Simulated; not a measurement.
A run. Input:

Input:
```yaml
crystal:
  lattice:
    - [4.1967637942, 0.0, 0.0]
    - [-2.0983818971, 3.6345040594, 0.0]
    - [0.0, 0.0, 6.8293120441]
  atoms:
    - { symbol: Cd, position: [0.6666666667, 0.3333333333, 0.5002211326] }
    - { symbol: Cd, position: [0.3333333333, 0.6666666667, 0.0002211326] }
    - { symbol: S, position: [0.6666666667, 0.3333333333, 0.8767788674] }
    - { symbol: S, position: [0.3333333333, 0.6666666667, 0.3767788674] }
kpoints:
  mp_grid: { grid: [8, 8, 4] }
  band_path:
    path:
      - [[0.0, 0.0, 0.0], [0.5, 0.0, 0.0], [0.3333333333, 0.3333333333, 0.0], [0.0, 0.0, 0.0], [0.0, 0.0, 0.5], [0.5, 0.0, 0.5], [0.3333333333, 0.3333333333, 0.5], [0.0, 0.0, 0.5]]  # Γ-M-K-Γ-A-L-H-A
      - [[0.5, 0.0, 0.5], [0.5, 0.0, 0.0]]  # L-M
      - [[0.3333333333, 0.3333333333, 0.5], [0.3333333333, 0.3333333333, 0.0]]  # H-K
      - [VBM, CBM]
    npoints: 12
basis: { xc_grid: 2 }
hamiltonian:
  xc: pbe
  pseudopotentials: { paw: { folder: ./paw }, kind: paw }
scf:
  n_extra_bands: 8
  convergence: { dr2_threshold: 0.0000000001 }
  occupations: { method: fixed }
checkpoint: { write: static.run }
output:
  forces: true
  stress: true
  eigenvalues: true
  cutoff_correction: 700 eV
  dos:
    e_range: [-15.0, 12.0]
    de: 0.05
    nscf_kmesh: { grid: [12, 12, 6] }
    projected: { site_lists: { cell: [Cd, S] } }
```

Output (shortened):

```
Pseudopotential: Cd, paw, valence charge 20
Pseudopotential: S, paw, valence charge 6
Functional definition: PBE
Crystal: 4 atoms, lattice volume = 104.169 Å³
Basis set: ecut = 420 eV, 1985 PW (Γ), exchange–correlation on 60×60×96 points (8 copies of the dense FFT grid, shifted against one another)
Bands: 34, of which v1, the nominal top of the filled ones, is band 26 counted from 1 (25 counted from 0)
Symmetry: 12 space group operations
Space group: P63mc (ITA 186), of the structure as read, at distance tolerance 4.7e-5 Å
k-points: 30 of 256 (time reversal used)
SCF iter   1: F=—  HF=-18315.951502 eV  |F-HF|=—  |Δ(HF+E_count)|=         —  Δρ=2.82e-2  dr2=7.08e-1  ethr=3.10e-3  ⟨swp⟩=4.9  Hψ=3552  notcnv=0  defer=178
preconditioner: auto → Resta (q_TF=auto, 2.430 Å⁻¹)
SCF iter   2: F=—  HF=-18315.805445 eV  |F-HF|=—  |Δ(HF+E_count)|=   1.46e-1  Δρ=1.33e-2  dr2=1.56e-1  ethr=1.36e-3  ⟨swp⟩=2.9  Hψ=1790  notcnv=0  defer=180
SCF iter   3: F=—  HF=-18315.800025 eV  |F-HF|=—  |Δ(HF+E_count)|=   5.42e-3  Δρ=4.58e-3  dr2=1.98e-2  ethr=3.00e-4  ⟨swp⟩=2.0  Hψ=1108  notcnv=0  defer=180
SCF iter   4: F=—  HF=-18315.803276 eV  |F-HF|=—  |Δ(HF+E_count)|=   3.25e-3  Δρ=9.43e-4  dr2=1.29e-3  ethr=3.80e-5  ⟨swp⟩=2.3  Hψ=1441  notcnv=0  defer=180
SCF iter   5: F=—  HF=-18315.804635 eV  |F-HF|=—  |Δ(HF+E_count)|=   1.36e-3  Δρ=4.00e-4  dr2=2.09e-4  ethr=2.47e-6  ⟨swp⟩=2.5  Hψ=1495  notcnv=0  defer=180
SCF iter   6: F=—  HF=-18315.805132 eV  |F-HF|=—  |Δ(HF+E_count)|=   4.97e-4  Δρ=7.01e-5  dr2=5.60e-6  ethr=4.03e-7  ⟨swp⟩=2.0  Hψ=1527  notcnv=0  defer=180
SCF iter   7: F=—  HF=-18315.805208 eV  |F-HF|=—  |Δ(HF+E_count)|=   7.62e-5  Δρ=1.37e-5  dr2=2.56e-7  ethr=1.08e-8  ⟨swp⟩=2.0  Hψ=1470  notcnv=0  defer=153
SCF iter   8: F=—  HF=-18315.805215 eV  |F-HF|=—  |Δ(HF+E_count)|=   6.96e-6  Δρ=3.37e-6  dr2=1.66e-8  ethr=4.92e-10  ⟨swp⟩=2.0  Hψ=1554  notcnv=0  defer=94
SCF iter  10: F=-18315.805215 eV  HF=-18315.805215 eV  |F-HF|=5.46e-11  |Δ(HF+E_count)|=   1.29e-9  Δρ=1.41e-7  dr2=2.08e-11  ethr=1.00e-12  ⟨swp⟩=13.3  Hψ=6234  notcnv=0
SCF 1 converged in 10 iterations: F = -18315.805215 eV  dr2 = 2.08e-11
NSCF: frozen V_eff on 28 k-points
NSCF: frozen V_eff on 28 k-points
NSCF: frozen V_eff on 9 k-points
NSCF: frozen V_eff on 3 k-points
NSCF: frozen V_eff on 3 k-points
NSCF: frozen V_eff on 3 k-points
NSCF: frozen V_eff on 3 k-points
NSCF: frozen V_eff on 3 k-points
NSCF: frozen V_eff on 124 k-points
NSCF: frozen V_eff on 76 k-points
SCF converged after 10 iterations
Free energy (F): -18315.805215 eV
Harris-Foulkes:  -18315.805215 eV  (|F-HF|=5.46e-11)
Internal energy: -18315.805215 eV  (E = F + TS)
E sigma→0 (E₀):  -18315.805215 eV
Estimated correction to a cutoff of 700 eV: -0.004115 eV
Fermi energy:    6.241294 eV
--- Per-component energies (eV) ---
  E_band       = -1041.715127
  E_kinetic    = 1090.452453
  E_local      = -8231.644693  (includes V_loc(G=0)·N_el)
  E_nonlocal   = 309.250385
  E_hartree    = 3740.151991
  E_xc         = -490.405382
  E_vxc        = -556.760808  (∫ρ·V_xc dr)
  E_paw        = -9415.406660  (= ΣΔE_a)
  E_vpaw       = -1133.317420  (= ΣTr[D̂ρ^β])
  E_aug_tail   = 0.000705  (compensation charges beyond the density's cutoff)
  E_ewald      = -5318.204014
  E_smearing   =  0.000000  (= −TS)
  E_closure    =  0.000000  (closes the sum)
  Σ components = -18315.805215   (vs F -18315.805215, Δ=0.00e0)
  [band-id]    e_kinetic+e_local+e_nonlocal+2·e_hartree+e_vxc+e_vpaw+e_augmentation_tail = -1041.715396   (vs E_band -1041.715127, Δ=-2.70e-4)
--- Forces (eV/Å), atoms counted from 1 ---
  atom   1  Cd     0.00000000     0.00000000    -0.00080666
  atom   2  Cd     0.00000000     0.00000000    -0.00080666
  atom   3  S      0.00000000     0.00000000     0.00080702
  atom   4  S      0.00000000     0.00000000     0.00080702
  max |Σ_I F_I| component: 7.31e-7 eV/Å
--- Stress (GPa, compression-positive) ---
        0.001758       0.000000       0.000000
        0.000000       0.001758       0.000000
        0.000000       0.000000       0.003810
  P = ⅓ Tr σ = 0.0024 GPa (0.024 kbar)
--- Band table (eV; the first three rows and the last of 30) ---
  k-point 0: bands = ["-94.9754", "-94.9754", "-56.0415", "-56.0415", "-56.0415", "-56.0414", "-56.0414", "-56.0411", "-5.8424", "-5.4532", "-1.3002", "-1.2946", "-1.2946", "-1.2201", "-1.2201", "-0.9299", "-0.9299", "-0.8503", "-0.8503", "-0.5423", "2.1464", …
  k-point 1: bands = ["-94.9754", "-94.9754", "-56.0415", "-56.0415", "-56.0415", "-56.0414", "-56.0414", "-56.0411", "-5.7840", "-5.5081", "-1.2866", "-1.2866", "-1.2552", "-1.2340", "-1.2340", "-0.9158", "-0.9158", "-0.8595", "-0.8595", "-0.7667", "2.6925", …
  k-point 2: bands = ["-94.9754", "-94.9754", "-56.0414", "-56.0414", "-56.0414", "-56.0414", "-56.0413", "-56.0413", "-5.6443", "-5.6443", "-1.2631", "-1.2631", "-1.2631", "-1.2631", "-1.0853", "-1.0853", "-0.8852", "-0.8852", "-0.8852", "-0.8852", "3.8828", …
  k-point 29: bands = ["-94.9754", "-94.9754", "-56.0417", "-56.0417", "-56.0416", "-56.0416", "-56.0412", "-56.0412", "-5.3678", "-5.3678", "-1.1377", "-1.1377", "-1.1155", "-1.1155", "-0.9383", "-0.9383", "-0.8952", "-0.8952", "-0.4273", "-0.4273", …
```

Cost: very roughly 90 core-seconds on shared cores.

Space group P6_3mc (wurtzite). Symmetry was held in the PBE relaxation. Scalar-relativistic: spin–orbit coupling is off unless named, which matters more the heavier the elements.

Potentials: the earlier of the program's two PAW sets.

The program is a plane-wave DFT code.
